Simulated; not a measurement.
Geometry optimisation: input, command and trajectory.

```yaml
crystal:
  lattice:
    - [4.3616430547, 0.0, 0.0]
    - [-2.1808215273, 3.7772936876, 0.0]
    - [0.0, 0.0, 4.7094152584]
  atoms:
    - { symbol: Sr, position: [0.3333333333, 0.6666666667, 0.5] }
    - { symbol: Sr, position: [0.6666666667, 0.3333333333, 0.5] }
    - { symbol: Ga, position: [0.0, 0.0, 0.0] }
basis:
  ecutwfc: 420
kpoints:
  mp_grid: { grid: [6, 6, 4] }
hamiltonian:
  xc: pbe
scf:
  occupations: { method: gaussian, width: 0.1 }
  lower_state_search: "off"
output:
  forces: true
  stress: true
  eigenvalues: true
relax:
  adjacent_minimum: "off"
  f_tol: 0.04
  max_steps: 70
  cell: { stress_tol: 0.4 }
```

```bash
dft run input.yaml --threads 1 --pin off --max-ram 2560MiB --backend cpu --events-out ev --progress --plain --runs-dir out
```

These are results of an electronic-structure code, DFT PBE, scalar-relativistic, plane waves, PAW, not measurements.

Of 12 frames 10 are shown, positions in Å and forces in eV/Å; the SCF threshold varies from step to step. Steps run on the plane waves of an earlier cell, with a Pulay correction in the pressure. The basis is chosen afresh for the last frame, the zero of the energies, and at times for earlier ones too; energy and pressure step there, also at an unchanged geometry. Here that happened at step 9 (-36 meV/atom, 1.7 GPa); the frames before carry an error of that size.

```xyz
3
Lattice="4.3616 0.0000 0.0000 -2.1808 3.7773 0.0000 0.0000 0.0000 4.7094" Properties=species:S:1:pos:R:3:forces:R:3 pbc="T T T" step=1 free_energy_over_end_meV_per_atom=1269.68 pressure_GPa=12.88
Sr    0.0000    2.5182    2.3547    0.0000    0.0000    0.0000
Sr    2.1808    1.2591    2.3547    0.0000    0.0000    0.0000
Ga    0.0000    0.0000    0.0000    0.0000    0.0000    0.0000
3
Lattice="4.5742 0.0000 0.0000 -2.2871 3.9614 0.0000 0.0000 0.0000 4.5652" Properties=species:S:1:pos:R:3:forces:R:3 pbc="T T T" step=2 free_energy_over_end_meV_per_atom=888.36 pressure_GPa=7.32
Sr    0.0000    2.6409    2.2826    0.0000    0.0000    0.0000
Sr    2.2871    1.3205    2.2826    0.0000    0.0000    0.0000
Ga    0.0000    0.0000    0.0000    0.0000    0.0000    0.0000
3
Lattice="4.7651 0.0000 0.0000 -2.3825 4.1267 0.0000 0.0000 0.0000 4.3355" Properties=species:S:1:pos:R:3:forces:R:3 pbc="T T T" step=3 free_energy_over_end_meV_per_atom=572.55 pressure_GPa=4.79
Sr    0.0000    2.7511    2.1677    0.0000    0.0000    0.0000
Sr    2.3825    1.3756    2.1677    0.0000    0.0000    0.0000
Ga    0.0000    0.0000    0.0000    0.0000    0.0000    0.0000
3
Lattice="5.0813 0.0000 0.0000 -2.5406 4.4005 0.0000 0.0000 0.0000 3.8819" Properties=species:S:1:pos:R:3:forces:R:3 pbc="T T T" step=5 free_energy_over_end_meV_per_atom=192.58 pressure_GPa=2.72
Sr    0.0000    2.9337    1.9410    0.0000    0.0000    0.0000
Sr    2.5406    1.4668    1.9410    0.0000    0.0000    0.0000
Ga    0.0000    0.0000    0.0000    0.0000    0.0000    0.0000
3
Lattice="5.2836 0.0000 0.0000 -2.6418 4.5757 0.0000 0.0000 0.0000 3.6608" Properties=species:S:1:pos:R:3:forces:R:3 pbc="T T T" step=6 free_energy_over_end_meV_per_atom=92.80 pressure_GPa=0.98
Sr    0.0000    3.0505    1.8304    0.0000    0.0000    0.0000
Sr    2.6418    1.5252    1.8304    0.0000    0.0000    0.0000
Ga    0.0000    0.0000    0.0000    0.0000    0.0000    0.0000
3
Lattice="5.4306 0.0000 0.0000 -2.7153 4.7030 0.0000 0.0000 0.0000 3.4304" Properties=species:S:1:pos:R:3:forces:R:3 pbc="T T T" step=7 free_energy_over_end_meV_per_atom=58.43 pressure_GPa=0.33
Sr    0.0000    3.1353    1.7152    0.0000    0.0000    0.0000
Sr    2.7153    1.5677    1.7152    0.0000    0.0000    0.0000
Ga    0.0000    0.0000    0.0000    0.0000    0.0000    0.0000
3
Lattice="5.4322 0.0000 0.0000 -2.7161 4.7045 0.0000 0.0000 0.0000 3.4498" Properties=species:S:1:pos:R:3:forces:R:3 pbc="T T T" step=8 free_energy_over_end_meV_per_atom=58.12 pressure_GPa=0.14
Sr    0.0000    3.1363    1.7249    0.0000    0.0000    0.0000
Sr    2.7161    1.5682    1.7249    0.0000    0.0000    0.0000
Ga    0.0000    0.0000    0.0000    0.0000    0.0000    0.0000
3
Lattice="5.5297 0.0000 0.0000 -2.7649 4.7889 0.0000 0.0000 0.0000 3.4392" Properties=species:S:1:pos:R:3:forces:R:3 pbc="T T T" step=10 free_energy_over_end_meV_per_atom=7.49 pressure_GPa=1.11
Sr    0.0000    3.1926    1.7196    0.0000    0.0000    0.0000
Sr    2.7649    1.5963    1.7196    0.0000    0.0000    0.0000
Ga    0.0000    0.0000    0.0000    0.0000    0.0000    0.0000
3
Lattice="5.6875 0.0000 0.0000 -2.8437 4.9255 0.0000 0.0000 0.0000 3.4156" Properties=species:S:1:pos:R:3:forces:R:3 pbc="T T T" step=11 free_energy_over_end_meV_per_atom=0.17 pressure_GPa=0.10
Sr    0.0000    3.2837    1.7078    0.0000    0.0000    0.0000
Sr    2.8437    1.6418    1.7078    0.0000    0.0000    0.0000
Ga    0.0000    0.0000    0.0000    0.0000    0.0000    0.0000
3
Lattice="5.6875 0.0000 0.0000 -2.8437 4.9255 0.0000 0.0000 0.0000 3.4156" Properties=species:S:1:pos:R:3:forces:R:3 pbc="T T T" step=12 free_energy_over_end_meV_per_atom=0.00 pressure_GPa=0.09
Sr    0.0000    3.2837    1.7078    0.0000    0.0000    0.0000
Sr    2.8437    1.6418    1.7078    0.0000    0.0000    0.0000
Ga    0.0000    0.0000    0.0000    0.0000    0.0000    0.0000
```

The start puts this composition into another compound's structure type, which needn't suit it. At the end the space group is P6/mmm (tolerance 0.05 Å).

Time: 62 s on 1 thread of Arm Neoverse N1, on a shared host, peak memory 0.36 GiB.

The k mesh is coarse.